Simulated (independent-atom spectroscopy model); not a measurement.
Calculated thin-foil intensities (RBEB ionisation, xraylib yields and rates) for an ideal detector. Only a fixed set of main lines is modelled (Kα, Kβ; from Sc Lℓ, Lη, Lα, Lβ1-4,6,15, Lγ1-3; from Gd Mα and Mβ, which are rough), and Siegbahn partners within 80 eV are merged at their weighted mean. Lines under 0.5 % are left out. Conditions: 200 keV beam, spectrum up to 20 keV.

Q: Every element of the compound shows at least one peak. Which elements are present, and in what ratio?

```
energy (keV)  relative intensity
       0.183                12.1
       2.377                 3.7
       2.519                 1.1
       2.696               100.0
       2.834                36.3
       2.906                 8.5
       2.923                0.69
       3.001                 6.7
       3.144                 2.5
       3.364                 1.5
```

In this model the signal per atom, relative to the largest, is 0.282 for the peak at 0.183, 1.00 for the peak at 2.696.

A: B₃Rh₇. Assignments: 0.183 B Kα1,2, 2.377 Rh Lℓ, 2.519 Rh Lη, 2.696 Rh Lα1,2, 2.834 Rh Lβ1, 2.906 Rh Lβ3,4, 2.923 Rh Lβ6, 3.001 Rh Lβ2,15, 3.144 Rh Lγ1, 3.364 Rh Lγ2,3. Intensity over signal per atom gives B 12.1/0.282 ≈ 43, Rh 100.0/1.00 ≈ 100, in the ratio 3 : 7.
